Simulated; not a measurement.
A starting guess for Y3Si5:

```xyz
8
Lattice="6.8635 0.0000 0.0000 -3.4317 5.9439 0.0000 0.0000 0.0000 4.2106" Properties=species:S:1:pos:R:3 pbc="T T T"
Y     -2.2789     3.9472     0.0000
Y      4.5578     0.0000     0.0000
Y      1.1528     1.9967     0.0000
Si     3.4317     1.9813     2.1053
Si     0.0000     3.9626     2.1053
Si    -1.0904     1.8886     2.1053
Si     2.1807     0.0000     2.1053
Si     2.3414     4.0554     2.1053
```

**Question.** What pressure and largest force component does PBE (plane waves, PAW) find here?

**Answer.** -3.7 GPa and 0.67 eV/Å.

**Question.** Cell and atoms are relaxed under the start's symmetry. What changes?

**Answer.** The volume shrinks by 8.3 % and the energy changes by -57 meV/atom; space group P-62m. Structure at the end of this first relaxation, on a coarse k-mesh:
```xyz
8
Lattice="6.5821 0.0000 0.0000 -3.2910 5.7002 0.0000 0.0000 0.0000 4.1979" Properties=species:S:1:pos:R:3 pbc="T T T"
Y     -2.1303     3.6898     0.0000
Y      4.2606     0.0000     0.0000
Y      1.1607     2.0105     0.0000
Si     3.2910     1.9001     2.0990
Si     0.0000     3.8002     2.0990
Si    -0.8820     1.5277     2.0990
Si     1.7640     0.0000     2.0990
Si     2.4090     4.1726     2.0990
```

The start of the workflow was typed in or built on a structure type; neither database checked (COD, Materials Project) lists it. Whether it is the stable phase at ambient conditions was not checked. Symmetry was held in the PBE relaxation; its stability against distortions is not shown here. The run is not spin-polarised.

Potentials: the later of the program's two PAW sets.
